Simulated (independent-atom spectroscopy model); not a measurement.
Simulated without chemical shifts from Dirac-Slater cross sections, dipole angular factors and TPP-2M paths; analyser transmission is flat. The TPP-2M gap parameter is set to 0, which shortens the paths if the solid is an insulator. At this photon energy non-dipole terms are ignored and TPP-2M is extrapolated. Listed are full shells bound by more than 14 eV, with kinetic energy above 150 eV and area above 1 % of the strongest (a doublet is listed only if both partners pass the cuts on binding and kinetic energy, and then whole if its stronger partner passes 1 %); Auger lines and the 2s levels of N, O and F are left out, and shallow levels are bands in real solids. Conditions: photon energy 9251.7 eV, 90° between source and analyser; density 5.229 g/cm³.

Question: Which composition gives this spectrum?

```tsv
binding energy (eV)	relative intensity
103.3	7.8
139.8	1.2
161.3	2.3
169.4	4.9
172.4	1.3
232.3	2.0
298.8	2.1
310.6	1.2
392.0	3.1
573.0	5.6
583.4	4.1
726.6	2.7
740.5	2.0
820.8	24.7
870.8	14.2
1003.0	10.4
1006.0	20.9
1021.8	3.4
1044.9	1.9
1071.0	6.0
1196.2	7.7
1211.0	8.0
2080.0	11.9
2156.0	6.6
2373.0	14.4
4341.0	100.0
4612.0	55.5
4939.0	58.7
5012.0	37.6
5359.0	20.5
5714.0	18.7
```

In this model the signal per atom, relative to the largest, is 0.885 for the peak at 4341.0, 0.204 for the peak at 1196.2, 1.00 for the peak at 5012.0, 0.383 for the peak at 2373.0.

A. CsYZnTe₃
B. Cs₂Y₂ZnTe₂
C. Cs₂Y₃Zn₂Te₅
D. Cs₂Y₂ZnTe₃

Answer: A. Assignments: 103.3 Te 4p, 139.8 Zn 3s, 161.3 Cs 4p3/2, 169.4 Te 4s, 172.4 Cs 4p1/2, 232.3 Cs 4s, 298.8 Y 3p3/2, 310.6 Y 3p1/2, 392.0 Y 3s, 573.0 Te 3d5/2, 583.4 Te 3d3/2, 726.6 Cs 3d5/2, 740.5 Cs 3d3/2, 820.8 Te 3p3/2, 870.8 Te 3p1/2, 1003.0 Cs 3p3/2, 1006.0 Te 3s, 1021.8 Zn 2p3/2, 1044.9 Zn 2p1/2, 1071.0 Cs 3p1/2, 1196.2 Zn 2s, 1211.0 Cs 3s, 2080.0 Y 2p3/2, 2156.0 Y 2p1/2, 2373.0 Y 2s, 4341.0 Te 2p3/2, 4612.0 Te 2p1/2, 4939.0 Te 2s, 5012.0 Cs 2p3/2, 5359.0 Cs 2p1/2, 5714.0 Cs 2s. Intensity over signal per atom gives Te 100.0/0.885 ≈ 110, Zn 7.7/0.204 ≈ 38, Cs 37.6/1.00 ≈ 38, Y 14.4/0.383 ≈ 38, in the ratio 3 : 1 : 1 : 1.
